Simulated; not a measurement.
SnAu$_{3}$: reading a single point

```
CELL_PARAMETERS angstrom
4.27557 0.00000 0.00000
0.00000 4.27557 0.00000
0.00000 0.00000 3.90789
ATOMIC_POSITIONS crystal
Au 0.00000 0.50000 0.50000
Au 0.50000 0.00000 0.50000
Sn 0.00000 0.00000 0.00000
Au 0.50000 0.50000 0.00000
```

The numbers come from plane-wave PAW DFT: PBE, no spin polarisation, 420 eV, 8×8×9 Γ-centred k points, fermi-dirac occupations (width 0.1 eV). Nothing was relaxed.

Problem. Metal or insulator?

Solution. It is a metal, with about 1.5 states/eV a cell as the mean within 0.25 eV of the Fermi level, mostly Sn p (31 %), Au s (26 %) and Au d (23 %).

Problem. What is the formation energy?

Solution. 0.05 eV an atom against the elements' usual phases (free molecules for gases, crystals otherwise, with no correction for O₂ or N₂), so at this geometry it isn't bound against them. Relaxing would lower it.

Problem. What do density and ELF say about some of the short contacts?

Solution. Au–Au at 2.90 Å: least valence density 0.29 e/Å³ and ELF 0.21 there. Au–Sn at 2.90 Å: least valence density 0.27 e/Å³ and ELF 0.29 there. These are pseudo-fields; inside the PAW spheres they differ from the all-electron ones.

Problem. Give the Bader charges.

Solution. Bader charges in e: Sn +0.84, Au -0.31 to -0.23. In the mean Sn gives up most and Au takes most.

Problem. Is the cell too large or too small?

Solution. The pressure is 13.1 GPa (compression positive), so with the atoms held at these fractions the cell would first expand. The principal stresses 12.4, 12.4, 14.4 GPa differ, so its shape would change too.

Origin: a known structure type with other elements, at an estimated volume, so it need not be a known compound.

Timing: the run behind this (4 atoms in its input) took 29 s (wall time) on one thread (processor not recorded). The program was a development build.
